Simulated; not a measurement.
B:
```xyz
12
Lattice="2.4382 1.4077 4.1665 -2.4382 1.4077 4.1665 0.0000 -2.8154 4.1665" Properties=species:S:1:pos:R:3 pbc="T T T"
B     -1.5683     0.9054     2.8126
B      1.5683    -0.9054     9.6868
B      0.0000    -1.8109     2.8126
B      0.0000     1.8109     9.6868
B      1.5683     0.9054     2.8126
B     -1.5683    -0.9054     9.6868
B     -0.9953     0.5746     4.4706
B      0.9953    -0.5746     8.0289
B      0.0000    -1.1493     4.4706
B      0.0000     1.1493     8.0289
B      0.9953     0.5746     4.4706
B     -0.9953    -0.5746     8.0289
```

Relaxed with PBEsol. Special points in fractions of this cell's reciprocal vectors: Γ (0.000, 0.000, 0.000); T (0.500, 0.500, 0.500); H2 (0.757, 0.243, 0.500); H0 (0.500, -0.243, 0.243); L (0.500, 0.000, 0.000); S0 (0.371, -0.371, 0.000); S2 (0.629, 0.000, 0.371); F (0.500, 0.000, 0.500).

Problem. List the band energies nearest the valence-band maximum at these points for PBEsol (plane waves, PAW).

Solution. In eV from the valence-band maximum; about four levels below and three above (degenerate sets whole), none deeper than 8.9 eV; points with the same levels are listed once.

```csv
k,below,above
Γ,-1.48 -0.86 -0.86 -0.36,1.34 4.54 4.54
T,-3.10 -1.96 -1.96 0.00,2.51 2.73 2.73
H2,-2.52 -2.33 -1.95 -1.80,1.63 2.60 3.03
L,-2.80 -1.97 -1.76 -0.60,1.87 3.19 3.55
S0,-2.81 -2.40 -2.07 -1.73,1.77 2.12 3.08
F,-3.05 -2.64 -2.17 -1.95,1.39 2.58 2.79
```

Space group R-3m (α-B12). The cell was relaxed with PBEsol under the symmetry of its start.

Potentials: the later of the program's two PAW sets.
